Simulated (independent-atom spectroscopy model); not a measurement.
## Nd₂FeGe₄: electron backscattering and penetration

Material: Nd₂FeGe₄, density 7.108 g/cm³ (from a DFT-relaxed cell). Monte Carlo simulation with 6000 electron tracks, free-atom Dirac elastic cross sections and the Joy-Luo stopping power; no straggling, secondaries or channelling.

Input settings:

```yaml
task: "sem"
elements: ["Nd", "Fe", "Ge"]
counts: [2, 1, 4]
density: 7.108   # g/cm^3
beam_energy: [5, 7, 20]   # keV
tilt: 45   # deg
```

Beam tilt 45° from the normal.

```
beam (keV)  backscatter coefficient  mean exit energy / beam energy  depth holding 99 % of tracks (nm)  median deposition depth (nm)  radius holding 90 % of exits (nm)
         5                     0.46                            0.74                                140                            38                                 79
         7                     0.46                            0.75                                240                            64                                140
        20                     0.49                            0.76                               1200                           350                                710
```

Run: 1.0 s of CPU time on 1 thread of Intel(R) Xeon(R) Processor @ 2.60GHz (shared host), peak memory 0.87 GiB.
